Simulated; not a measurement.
## Straining VRu

Method: DFT PBEsol, scalar-relativistic, plane waves, PAW. Settings: 420 eV cutoff, 14×14×14 k-mesh, Gaussian smearing of 0.10 eV, collinear spin.

The relaxed crystal:

```yaml
crystal:
  lattice:
    - [2.97121, 0.00000, 0.00000]
    - [0.00000, 2.97121, 0.00000]
    - [0.00000, 0.00000, 2.97121]
  atoms:
    - { symbol: V, position: [0.50000, 0.50000, 0.50000] }
    - { symbol: Ru, position: [0.00000, 0.00000, 0.00000] }
```

Deformation: shear that moves c along a by the strain times its height over the a-b plane, the cell held and the atoms relaxed, all within the symmetry that the strain leaves. Energies are extrapolated to zero smearing.

```tsv
strain (%)	ΔE (meV/atom)	a (Å)	b (Å)	c (Å)	moment (μB/cell)
+0.0	0.0	2.971	2.971	2.971	0.30
+2.0	1.8	2.971	2.971	2.972	0.29
+4.0	7.3	2.971	2.971	2.974	0.26
+6.0	16.1	2.971	2.971	2.977	0.19
+8.0	28.3	2.971	2.971	2.981	0.13
```

What stiffness (1/V) d²E/dε² at zero strain does a cubic fit over all points give?

A cubic fit gives (1/V) d²E/dε² = 111 GPa at zero strain (the shear constant for this plane and direction).

Cost: 5 of the runs behind this (PBEsol single point; inputs of 2 atoms) took 15 s to 2.3 min of wall time each (median 98 s), on one thread (processor not recorded). Launch command: `dft run input.yaml --threads 1 --pin off --max-ram 1331MiB --backend cpu --events-out ev --progress --plain --runs-dir out`. The program was a development build.
